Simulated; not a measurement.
GaAsO4:
```yaml
crystal:
  lattice:
    - [5.11382, 0.00000, 0.00000]
    - [-2.55691, 4.42869, 0.00000]
    - [0.00000, 0.00000, 11.63307]
  atoms:
    - { symbol: Ga, position: [0.45581, 0.00000, 0.33333] }
    - { symbol: Ga, position: [0.00000, 0.45581, 0.66667] }
    - { symbol: Ga, position: [0.54419, 0.54419, 0.00000] }
    - { symbol: As, position: [0.45517, 0.00000, 0.83333] }
    - { symbol: As, position: [0.00000, 0.45517, 0.16667] }
    - { symbol: As, position: [0.54483, 0.54483, 0.50000] }
    - { symbol: O, position: [0.29059, 0.40088, 0.12713] }
    - { symbol: O, position: [0.59912, 0.88972, 0.46046] }
    - { symbol: O, position: [0.11028, 0.70941, 0.79380] }
    - { symbol: O, position: [0.40088, 0.29059, 0.87287] }
    - { symbol: O, position: [0.88972, 0.59912, 0.53954] }
    - { symbol: O, position: [0.70941, 0.11028, 0.20620] }
    - { symbol: O, position: [0.39745, 0.31081, 0.38399] }
    - { symbol: O, position: [0.68919, 0.08664, 0.71733] }
    - { symbol: O, position: [0.91336, 0.60255, 0.05066] }
    - { symbol: O, position: [0.31081, 0.39745, 0.61601] }
    - { symbol: O, position: [0.08664, 0.68919, 0.28267] }
    - { symbol: O, position: [0.60255, 0.91336, 0.94934] }
```

Relaxed with PBE. Special points in fractions of this cell's reciprocal vectors: Γ (0.000, 0.000, 0.000); M (0.500, 0.000, 0.000); K (0.333, 0.333, 0.000); A (0.000, 0.000, 0.500); L (0.500, 0.000, 0.500); H (0.333, 0.333, 0.500).

**Question.** List the band energies nearest the valence-band maximum at these points for the unnamed program at the PBE level (PAW).

**Answer.** In eV from the valence-band maximum; about four levels below and three above (degenerate sets whole), none deeper than 8.9 eV; points with the same levels are listed once.

```csv
k,below,above
Γ,-0.46 -0.46 -0.10 -0.07 -0.07,3.18 4.92 4.92
M,-0.20 -0.16 -0.01 0.00,4.96 5.11 5.72
K,-0.20 -0.20 -0.13 -0.13 0.00,5.12 5.47 5.47
A,-0.18 -0.11 -0.10 -0.10,3.77 3.77 5.75
L,-0.25 -0.16 -0.03 -0.02,5.02 5.05 5.70
H,-0.22 -0.22 -0.11 -0.09 -0.09,5.17 5.17 5.84
```

Space group P3_121. The first step of the workflow began from a Materials Project structure, measured or hypothetical; the Crystallography Open Database files this formula in space group No. 152, but the cells were not matched. Its standing as an ambient phase is unchecked. The cell was relaxed with PBE under the symmetry of its start; its stability against distortions is not shown here. Spin–orbit coupling is left out wherever it is not named.

Potentials: the later of the program's two PAW sets.
